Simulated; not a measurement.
Input:

Input:
```yaml
crystal:
  lattice:
    - [3.1466195477, 0.0, 0.0]
    - [-1.5733097739, 2.7250524644, 0.0]
    - [0.0, 0.0, 5.0380149791]
  atoms:
    - { symbol: Mg, position: [0.3333333333, 0.6666666667, 0.25] }
    - { symbol: Mg, position: [0.6666666667, 0.3333333333, 0.75] }
kpoints:
  mp_grid: { grid: [15, 15, 8] }
  band_path:
    path:
      - [[0.0, 0.0, 0.0], [0.5, 0.0, 0.0], [0.3333333333, 0.3333333333, 0.0], [0.0, 0.0, 0.0], [0.0, 0.0, 0.5], [0.5, 0.0, 0.5], [0.3333333333, 0.3333333333, 0.5], [0.0, 0.0, 0.5]]  # Γ-M-K-Γ-A-L-H-A
      - [[0.5, 0.0, 0.5], [0.5, 0.0, 0.0]]  # L-M
      - [[0.3333333333, 0.3333333333, 0.5], [0.3333333333, 0.3333333333, 0.0]]  # H-K
    npoints: 12
basis: { xc_grid: 2 }
hamiltonian:
  xc: lda
  pseudopotentials: { paw: { folder: ./paw }, kind: paw }
scf:
  n_extra_bands: 8
  convergence: { dr2_threshold: 0.0000000001 }
  occupations: { method: gaussian, width: 0.1 }
checkpoint: { write: metal.run }
output:
  forces: true
  stress: true
  eigenvalues: true
  cutoff_correction: 700 eV
  dos:
    e_range: [-15.0, 12.0]
    de: 0.05
    nscf_kmesh: { grid: [23, 23, 12] }
    projected: { site_lists: { cell: [Mg] } }
```

Output (shortened):

```
Pseudopotential: Mg, paw, valence charge 10
Functional definition: SPW92
Crystal: 2 atoms, lattice volume = 43.199 Å³
Basis set: ecut = 420 eV, 845 PW (Γ), exchange–correlation on 48×48×72 points (8 copies of the dense FFT grid, shifted against one another)
Bands: 18, of which v1, the nominal top of the filled ones, is band 10 counted from 1 (9 counted from 0)
Symmetry: 24 space group operations
Space group: P63/mmc (ITA 194), of the structure as read, at distance tolerance 3.5e-5 Å
k-points: 135 of 1800
SCF iter   1: F=—  HF=-3803.259629 eV  |F-HF|=—  |Δ(HF+E_count)|=         —  Δρ=1.50e-2  dr2=1.08e-1  ethr=3.10e-3  ⟨swp⟩=5.6  Hψ=12683  notcnv=0  defer=125
preconditioner: auto → none
SCF iter   2: F=—  HF=-3803.230491 eV  |F-HF|=—  |Δ(HF+E_count)|=   2.91e-2  Δρ=9.51e-3  dr2=5.00e-2  ethr=5.39e-4  ⟨swp⟩=1.9  Hψ=3990  notcnv=0  defer=234
SCF iter   3: F=—  HF=-3803.210219 eV  |F-HF|=—  |Δ(HF+E_count)|=   2.03e-2  Δρ=8.96e-4  dr2=4.44e-4  ethr=2.50e-4  ⟨swp⟩=2.8  Hψ=3471  notcnv=0  defer=234
SCF iter   4: F=—  HF=-3803.210225 eV  |F-HF|=—  |Δ(HF+E_count)|=   5.97e-6  Δρ=1.56e-4  dr2=2.69e-6  ethr=2.22e-6  ⟨swp⟩=2.9  Hψ=3492  notcnv=0  defer=234
SCF iter   5: F=—  HF=-3803.210232 eV  |F-HF|=—  |Δ(HF+E_count)|=   7.11e-6  Δρ=3.49e-6  dr2=2.56e-9  ethr=1.34e-8  ⟨swp⟩=2.0  Hψ=3190  notcnv=0  defer=234
SCF iter   6: F=—  HF=-3803.210231 eV  |F-HF|=—  |Δ(HF+E_count)|=   8.28e-7  Δρ=3.53e-7  dr2=2.30e-11  ethr=1.00e-12  ⟨swp⟩=10.0  Hψ=11881  notcnv=0
SCF iter   7: F=-3803.210231 eV  HF=-3803.210231 eV  |F-HF|=9.09e-13  |Δ(HF+E_count)|=  2.27e-11  Δρ=1.04e-8  dr2=4.29e-14  ethr=1.00e-12  ⟨swp⟩=2.0  Hψ=6446  notcnv=0
SCF 1 converged in 7 iterations: F = -3803.210231 eV  dr2 = 4.29e-14
NSCF: frozen V_eff on 111 k-points
NSCF: frozen V_eff on 392 k-points
SCF converged after 7 iterations
Free energy (F): -3803.210231 eV
Harris-Foulkes:  -3803.210231 eV  (|F-HF|=9.09e-13)
Internal energy: -3803.205521 eV  (E = F + TS)
E sigma→0 (E₀):  -3803.207876 eV
Entropy (-TS):   -0.004710 eV (-2.355 meV/atom)
Estimated correction to a cutoff of 700 eV: -0.000599 eV
Fermi energy:    5.920379 eV
--- Per-component energies (eV) ---
  E_band       = -706.052807
  E_kinetic    = 139.863181
  E_local      = -3378.900093  (includes V_loc(G=0)·N_el)
  E_nonlocal   = 392.051797
  E_hartree    = 1148.704685
  E_xc         = -52.023745
  E_vxc        = -67.582818  (∫ρ·V_xc dr)
  E_paw        = -559.957455  (= ΣΔE_a)
  E_vpaw       = -88.893980  (= ΣTr[D̂ρ^β])
  E_aug_tail   = -0.000266  (compensation charges beyond the density's cutoff)
  E_ewald      = -1493.244584
  E_core_change = 0.300959  (= ΣΔE_core)
  E_smearing   = -0.004710  (= −TS)
  E_closure    =  0.000000  (closes the sum)
  Σ components = -3803.210231   (vs F -3803.210231, Δ=0.00e0)
  [band-id]    e_kinetic+e_local+e_nonlocal+2·e_hartree+e_vxc+e_vpaw+e_augmentation_tail = -706.052809   (vs E_band -706.052807, Δ=-1.49e-6)
--- Forces (eV/Å), atoms counted from 1 ---
  atom   1  Mg     0.00000000     0.00000000     0.00000000
  atom   2  Mg     0.00000000     0.00000000     0.00000000
  max |Σ_I F_I| component: 9.25e-18 eV/Å
--- Stress (GPa, compression-positive) ---
        0.005824       0.000000       0.000000
        0.000000       0.005824       0.000000
        0.000000       0.000000       0.001650
  P = ⅓ Tr σ = 0.0044 GPa (0.044 kbar)
--- Band table (eV; the first three rows and the last of 135) ---
  k-point 0: bands = ["-69.3343", "-69.3297", "-36.7835", "-36.7463", "-36.7463", "-36.7398", "-36.7395", "-36.7395", "-1.2584", "4.2558", "4.7832", "17.0091", "17.0091", "17.1425", "17.1425", "18.1432", "19.6743", "21.1182"]
  k-point 1: bands = ["-69.3341", "-69.3299", "-36.7819", "-36.7460", "-36.7460", "-36.7415", "-36.7397", "-36.7397", "-1.1653", "3.1726", "6.0239", "17.0807", "17.0807", "17.2024", "17.2024", "17.3577", "19.7397", "20.0364"]
  k-point 2: bands = ["-69.3336", "-69.3304", "-36.7772", "-36.7462", "-36.7453", "-36.7453", "-36.7405", "-36.7405", "-0.8866", "2.0250", "7.6440", "15.4623", "17.2868", "17.2868", "17.3748", "17.3748", "19.8949", "19.9184"]
  k-point 134: bands = ["-69.3292", "-69.3292", "-36.7734", "-36.7734", "-36.7633", "-36.7633", "-36.7475", "-36.7475", "6.0899", "6.0899", "6.5858", "6.5858", "7.5067", "7.5067", "17.3870", "17.3870", "17.5523", "17.5523"]
```

Cost: around 18 core-seconds (rough) on shared cores.

Space group P6_3/mmc (hcp (Mg type)). The LDA relaxation kept the symmetry of its start.

Potentials: the earlier of the program's two PAW sets. The files were generated under PBE; for other functionals the program regenerates the frozen cores, and for LDA and PBEsol the local potential too.

The program is a plane-wave DFT code.
